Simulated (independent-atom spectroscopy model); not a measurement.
Simulated for a thin foil from relativistic binary-encounter-Bethe cross sections with tabulated yields, Coster-Kronig feeding and branching; no absorption or detector response. Only a fixed set of main lines is modelled (Kα, Kβ; from Sc Lℓ, Lη, Lα, Lβ1-4,6,15, Lγ1-3; from Gd Mα and Mβ, which are rough), and Siegbahn partners within 80 eV are merged at their weighted mean. Lines under 0.5 % are left out. Conditions: 80 keV beam, spectrum up to 40 keV.

**Question.** Which composition gives this spectrum?

| energy (keV) | relative intensity |
| --- | --- |
| 1.522 | 100.0 |
| 1.570 | 25.8 |
| 3.045 | 1.0 |
| 3.443 | 27.5 |
| 3.663 | 11.6 |
| 3.734 | 4.8 |
| 3.905 | 3.3 |
| 4.132 | 1.4 |
| 4.376 | 0.95 |
| 6.545 | 2.2 |
| 7.411 | 49.9 |
| 7.580 | 0.55 |
| 8.313 | 4.0 |
| 8.402 | 20.5 |
| 8.456 | 0.52 |
| 8.537 | 5.3 |
| 8.757 | 8.5 |
| 9.780 | 3.6 |
| 10.121 | 2.3 |
| 25.044 | 1.7 |
| 25.271 | 3.1 |
| 28.471 | 0.87 |

In this model the signal per atom, relative to the largest, is 1.00 for the peak at 1.522, 0.550 for the peak at 3.443.

A. YbSn
B. Yb₂Sn
C. YbSn₃
D. Yb₃Sn₅

**Answer.** B. Assignments: 1.522 Yb Mα1,2, 1.570 Yb Mβ, 3.045 Sn Lℓ, 3.443 Sn Lα1,2, 3.663 Sn Lβ1, 3.734 Sn Lβ3,4, 3.905 Sn Lβ2,15, 4.132 Sn Lγ1, 4.376 Sn Lγ2,3, 6.545 Yb Lℓ, 7.411 Yb Lα1,2, 7.580 Yb Lη, 8.313 Yb Lβ4, 8.402 Yb Lβ1, 8.456 Yb Lβ6, 8.537 Yb Lβ3, 8.757 Yb Lβ2,15, 9.780 Yb Lγ1, 10.121 Yb Lγ2,3, 25.044 Sn Kα2, 25.271 Sn Kα1, 28.471 Sn Kβ1,3. Intensity over signal per atom gives Yb 100.0/1.00 ≈ 100, Sn 27.5/0.550 ≈ 50, in the ratio 2 : 1.
